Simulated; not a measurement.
Property card for two-dimensional Ta$_{2}$N$_{3}$

Ta2N3:
```xyz
5
Lattice="3.0213 0.0000 0.0000 -1.5107 2.6165 0.0000 0.0000 0.0000 36.0000" Properties=species:S:1:pos:R:3 pbc="T T F"
N      0.0000     1.7444    15.4798
Ta     0.0000     0.0000    16.4736
N      0.0000     1.7444    18.0000
Ta     0.0000     0.0000    19.5264
N      0.0000     1.7444    20.5202
```
The run is spin-polarised; directions of the spins, atom by atom: 0 ↑ 0 ↑ 0.
The layer is periodic in x and y and isolated along z.

Method: r²SCAN+D4 in a plane-wave PAW code. Lattice and atoms are relaxed at this level; other levels are named.

Structure:

* **In-plane lattice**: a = 3.021 Å
* **Distance between the outermost nuclei**: 5.04 Å

Electronic structure:

Electronic character: metallic
Work function: 6.39 eV

Magnetism:

- Magnetic order: ferromagnetic
- Net moment: 0.15 μB per atom

Charges:

Bader charges: N -1.69 to -1.36, Ta +2.20 e

Space group P-6m2 (prismatic M2X3-type). The layer was typed in or built on a layer type; whether it exists free-standing was not checked. The cell was relaxed with r²SCAN+D4 under the symmetry of its start; whether a distortion lowers the energy is not shown. Magnetic state: ferromagnetic, the only order run, not a proven ground state. Other orbital occupations within this spin state were not tried. No Hubbard U is applied. Spin–orbit coupling is left out wherever it is not named.

Potentials: the later of the program's two PAW sets.
